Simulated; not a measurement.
C:
```xyz
4
Lattice="-1.2620 1.2620 4.3127 1.2620 -1.2620 4.3127 1.2620 1.2620 -4.3127" Properties=species:S:1:pos:R:3 pbc="T T T"
C      0.0000     0.0000     3.5704
C      1.2620     0.0000     1.4140
C      1.2620     0.0000     2.8986
C      0.0000     0.0000     5.0550
```

Relaxed with PBEsol. Special points in fractions of this cell's reciprocal vectors: Γ (0.000, 0.000, 0.000); X (0.000, 0.000, 0.500); P (0.250, 0.250, 0.250); N (0.000, 0.500, 0.000); M (0.500, 0.500, -0.500); S (0.271, 0.729, -0.271); S0 (-0.271, 0.271, 0.271); R (-0.043, 0.043, 0.500); G (0.500, 0.500, -0.043).

**Question.** List the band energies nearest the Fermi level at these points for PBEsol in a plane-wave PAW code.

**Answer.** In eV from the Fermi level; about four levels below and three above (degenerate sets whole), none deeper than 8.9 eV; … stands for higher levels left out; points with the same levels are listed once.

```tsv
k	below	above
Γ	-5.94 -5.94 -2.63 -1.95 -1.95	4.98 6.96 …
X	-2.91 -2.91 -2.62 -2.62	…
P	-3.35 -3.35 -2.15 -2.15	…
N	-7.00 -5.57 -5.44	2.18 3.10 3.21
M	-6.27 -6.27 -0.83 -0.83	5.94 5.94 …
S	-7.87 -5.48 -5.10	2.39 2.58 2.80
R	-3.29 -3.29 -2.05 -2.05	…
```

Space group I4_1/amd. The start of the workflow was typed in or built on a structure type; the Crystallography Open Database files this formula in space group No. 141, but the cells were not matched. It is not the phase usual at ambient conditions (space group No. 194, 227). Symmetry was held in the PBEsol relaxation; of distortions, only those at the zone centre were tested.

Potentials: the earlier of the program's two PAW sets. The files were generated under PBE; for other functionals the program regenerates the frozen cores, and for LDA and PBEsol the local potential too.
